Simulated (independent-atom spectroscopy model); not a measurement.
# Dy₂CoGe₂: ion backscattering

Material: Dy₂CoGe₂, density 8.884 g/cm³ (from a DFT-relaxed cell). Simulated ion backscattering from a thin film (Rutherford cross sections with L'Ecuyer screening, mean atomic weights, no energy loss or resonances); ideal resolution, and atoms about as light as the ion give no peak.

Conditions: 2.3 MeV ⁴He ions, scattering angle 170°.

| energy (keV) | assignment | relative intensity | kinematic factor | cross section (b/sr) |
| --- | --- | --- | --- | --- |
| 1756 | Co | 8.4 | 0.7634 | 0.716 |
| 1848 | Ge | 23.6 | 0.8033 | 1.01 |
| 2086 | Dy | 100.0 | 0.9068 | 4.28 |

**Question.** How do the shares of the listed intensity compare with the atomic fractions?

**Answer.** Dy: 75.8 % of the intensity, 40.0 % of the atoms; Ge: 17.9 % of the intensity, 40.0 % of the atoms; Co: 6.3 % of the intensity, 20.0 % of the atoms. The Rutherford cross section grows roughly as Z².
